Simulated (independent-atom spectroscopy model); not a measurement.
# Ti₆Al₁₆Rh₇: ion backscattering

Material: Ti₆Al₁₆Rh₇, density 5.36 g/cm³ (from a DFT-relaxed cell). Calculated for a thin film: kinematic factor at the mean atomic weight, Rutherford cross section in the laboratory frame with L'Ecuyer screening, area = atoms × cross section. Energy loss, isotope splitting and nuclear resonances are left out, resolution is ideal, and atoms about as light as the ion give no peak.

Conditions: 2 MeV ⁴He ions, scattering angle 165°.

| energy (keV) | assignment | relative intensity | kinematic factor | cross section (b/sr) |
| --- | --- | --- | --- | --- |
| 1111 | Al | 18.4 | 0.5556 | 0.217 |
| 1438 | Ti | 20.4 | 0.7192 | 0.638 |
| 1716 | Rh | 100.0 | 0.8581 | 2.69 |
